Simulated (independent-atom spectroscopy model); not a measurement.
**Ion backscattering of Ta₃Os**

Material: Ta₃Os, density 18.182 g/cm³ (from a DFT-relaxed cell). Simulated ion backscattering from a thin film (Rutherford cross sections with L'Ecuyer screening, mean atomic weights, no energy loss or resonances); ideal resolution, and atoms about as light as the ion give no peak.

Conditions: 2 MeV ⁴He ions, scattering angle 150°.

| energy (keV) | assignment | relative intensity | kinematic factor | cross section (b/sr) |
| --- | --- | --- | --- | --- |
| 1841 | Ta | 100.0 | 0.9207 | 7.81 |
| 1849 | Os | 36.1 | 0.9245 | 8.45 |
